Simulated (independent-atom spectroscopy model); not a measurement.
Model calculation of the refractive index n = 1 − δ + i β from Henke atomic scattering factors, independent atoms; the tables cover 30 eV to 30 keV.

The intended calculation: Pb₃SO₆, density 7.506 g/cm³, photon energy 9251.7 eV.

Q: This was typed. What does the program do?

```yaml
formula: Pb6SO3
density: 7.506   # g/cm3
photon_energy: 9251.7   # eV
```

A: It runs and returns δ = 1.394e-05, β = 1.201e-06. The atom counts were typed in reverse order, Pb₆SO₃ for Pb₃SO₆. The sound input gives δ = 1.446e-05 and β = 1.076e-06.
